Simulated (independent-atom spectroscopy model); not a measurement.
Model calculation of the specular X-ray reflectivity by Parratt recursion with Névot-Croce roughness and Henke factors; no beam divergence or background; θ is the grazing angle of incidence, not 2θ. Photon energy 8047.8 eV (λ = 1.5406 Å).

Question: A film of C lies on MgO (density 3.58 g/cm³, roughness 0.72 nm). What thickness, density and surface roughness give this curve?

| θ (°) | log₁₀ R |
| --- | --- |
| 0.08 | 0.00 |
| 0.11 | 0.00 |
| 0.14 | 0.00 |
| 0.17 | 0.00 |
| 0.2 | 0.00 |
| 0.23 | -0.03 |
| 0.26 | -0.03 |
| 0.29 | -1.29 |
| 0.32 | -1.34 |
| 0.35 | -1.29 |
| 0.38 | -1.90 |
| 0.41 | -3.54 |
| 0.44 | -2.09 |
| 0.47 | -2.05 |
| 0.5 | -2.56 |
| 0.53 | -4.12 |
| 0.56 | -2.74 |
| 0.59 | -2.57 |
| 0.62 | -2.90 |
| 0.65 | -4.12 |
| 0.68 | -3.42 |
| 0.71 | -3.03 |
| 0.74 | -3.17 |
| 0.77 | -3.88 |
| 0.8 | -4.28 |
| 0.83 | -3.52 |
| 0.86 | -3.46 |
| 0.89 | -3.86 |
| 0.92 | -5.11 |
| 0.95 | -4.12 |
| 0.98 | -3.81 |
| 1.01 | -3.97 |
| 1.04 | -4.72 |
| 1.07 | -4.94 |
| 1.1 | -4.25 |
| 1.13 | -4.20 |
| 1.16 | -4.59 |
| 1.19 | -5.77 |
| 1.22 | -4.84 |
| 1.25 | -4.52 |
| 1.28 | -4.67 |
| 1.31 | -5.36 |
| 1.34 | -5.69 |
| 1.37 | -4.96 |
| 1.4 | -4.88 |
| 1.43 | -5.23 |
| 1.46 | -6.34 |
| 1.49 | -5.58 |
| 1.52 | -5.22 |
| 1.55 | -5.32 |

Answer: The curve was made with thickness 32 nm, density 2.15 g/cm³ and roughness 0.71 nm. In a fit the fringe spacing fixes the thickness, the fringe contrast the density (the film is lighter than the substrate, whose critical angle can dominate), and the decay at high angle the roughness. Three successive clear minima on this grid, from 1.19° to 1.46°, give λ/(2Δsin θ) ≈ 33 nm without a refraction correction.
